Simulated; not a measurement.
Sb:
```yaml
crystal:
  lattice:
    - [6.46122, 0.00000, 0.00000]
    - [0.00000, 6.46122, 0.00000]
    - [0.00000, 0.00000, 33.00000]
  atoms:
    - { symbol: Sb, position: [0.00000, 0.00000, 0.50000] }
    - { symbol: Sb, position: [0.50000, 0.50000, 0.50000] }
    - { symbol: Sb, position: [0.15525, 0.65525, 0.54760] }
    - { symbol: Sb, position: [0.84475, 0.34475, 0.54760] }
    - { symbol: Sb, position: [0.34475, 0.15525, 0.45240] }
    - { symbol: Sb, position: [0.65525, 0.84475, 0.45240] }
```
The layer is periodic in x and y and isolated along z.

Relaxed with r²SCAN+D4. Special points in fractions of this cell's reciprocal vectors: M (0.500, 0.500, 0.000); Γ (0.000, 0.000, 0.000); X (0.000, 0.500, 0.000).

Q: List the band energies nearest the Fermi level at these points for the unnamed program at the r²SCAN+D4 level (PAW).

A: In eV from the Fermi level; about four levels below and three above (degenerate sets whole), none deeper than 8.9 eV; points with the same levels are listed once.

```json
[
 {"k": "M", "below": "-2.27 -2.27 -0.16 -0.16", "above": "1.10 1.10 1.87 1.87"},
 {"k": "Γ", "below": "-2.44 -2.44 -2.09 -0.99 -0.26", "above": "0.44 0.44 1.26"},
 {"k": "X", "below": "-3.23 -3.23 -1.63 -1.63", "above": "0.23 0.23 0.74 0.74"}
]
```

Space group P-42_1m. The layer was typed in or built on a layer type; whether it exists free-standing was not checked. Symmetry was held in the r²SCAN+D4 relaxation; its stability against distortions is not shown here. Scalar-relativistic: spin–orbit coupling is off unless named, which matters more the heavier the elements.

Potentials: the later of the program's two PAW sets.
